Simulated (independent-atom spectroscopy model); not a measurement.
Na₅Zr₂F₁₃: ion backscattering

Material: Na₅Zr₂F₁₃, density 3.456 g/cm³ (from a DFT-relaxed cell). Calculated for a thin film: kinematic factor at the mean atomic weight, Rutherford cross section in the laboratory frame with L'Ecuyer screening, area = atoms × cross section. Energy loss, isotope splitting and nuclear resonances are left out, resolution is ideal, and atoms about as light as the ion give no peak.

Conditions: 2.3 MeV ⁴He ions, scattering angle 160°.

```tsv
energy (keV)	assignment	relative intensity	kinematic factor	cross section (b/sr)
1003	F	30.5	0.4360	0.0774
1162	Na	18.0	0.5053	0.119
1940	Zr	100.0	0.8434	1.65
```
